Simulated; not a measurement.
The relaxed structure here is a generated cell of PtSe2: the first start was made by placing the elements on the sites of a structure type, and the end was not matched to a known phase here, so it may be hypothetical. Known forms of PtSe2 include space group No. 164.

A relaxed structure of PtSe2. Space group P6₂22 (No. 180). Method: r2SCAN (plane waves to 500 eV, PAW, scalar-relativistic).

```xyz
9
Lattice="6.0654 0.0000 0.0000 -3.0327 5.2528 0.0000 0.0000 0.0000 7.3573" Properties=species:S:1:pos:R:3 pbc="T T T"
Pt     3.0327     0.0000     0.0000
Pt     1.5163     2.6264     2.4524
Pt    -1.5163     2.6264     4.9048
Se     0.0000     2.8592     0.0000
Se     3.5892     1.4296     2.4524
Se     0.5565     3.8231     4.9048
Se     3.0327     2.3935     0.0000
Se    -0.5565     3.8231     2.4524
Se     2.4762     1.4296     4.9048
```

| Item | Result |
|---|---|
| Volume per atom | 26.04 Å³ |
| Band gap | no gap (metallic) |
| Density of states at the Fermi level | about 0.27 states/eV/atom (0.05 eV Fermi–Dirac broadening, 9×9×7 k-mesh) |
| Shortest distances | Pt–Se 2.39 Å; Se–Se 2.69 Å |
| k-mesh | 9×9×7 |

Band energies at high-symmetry points (eV from the Fermi level; labels of this space group; no spin-orbit coupling), from −5 eV up to 5.0 eV:

```tsv
point	energies
Γ	-4.82 -4.82 -3.73 -3.35 -3.35 -3.28 -2.24 -2.12 -2.12 -2.05 -2.05 -1.54 -1.54 -1.45 -1.42 -1.39 -0.86 -0.86 0.67 0.70 0.70 0.97 0.97 1.88 2.41 2.81 3.80 3.80 4.66 4.66
M	-4.11 -4.09 -3.83 -3.46 -3.26 -2.80 -2.43 -2.39 -2.36 -2.23 -2.07 -2.00 -1.94 -1.71 -1.56 -1.21 -1.12 -0.88 -0.82 -0.32 1.03 1.24 1.63 2.07 2.23 3.83 3.87 4.36 4.81
K	-4.71 -4.34 -4.34 -4.24 -3.77 -3.77 -3.64 -2.56 -2.56 -2.38 -2.21 -2.21 -2.01 -2.01 -1.88 -1.71 -1.42 -1.42 -1.40 -0.68 -0.68 -0.10 1.03 1.03 1.14 2.07 2.07 3.52 4.07 4.07
A	-4.02 -4.02 -3.92 -2.94 -2.94 -2.43 -2.43 -2.26 -2.26 -1.96 -1.96 -1.90 -1.76 -1.76 -1.34 -1.25 -1.25 -1.16 0.70 0.70 1.58 1.58 1.60 1.68 1.68 2.88 2.88 3.51 4.93
L	-4.82 -4.51 -4.05 -3.95 -3.68 -3.11 -2.84 -2.66 -2.54 -2.42 -2.23 -2.00 -1.98 -1.93 -1.90 -1.80 -1.72 -1.64 -0.74 -0.71 -0.50 -0.48 1.00 1.12 1.71 2.21 2.37 3.51 4.06 4.21 4.45
H	-4.67 -4.59 -4.59 -3.86 -3.86 -2.87 -2.75 -2.75 -2.65 -2.19 -2.14 -2.14 -1.99 -1.99 -1.83 -1.78 -1.78 -1.31 -1.31 -1.16 0.08 0.39 0.39 0.69 1.83 1.83 2.48 3.27 3.27 4.72
```

The calculation was run without spin polarisation, so it can't show whether this cell would be magnetic.

The run could not lose the symmetry of its start: the end is stationary, and may be a saddle point rather than a minimum.
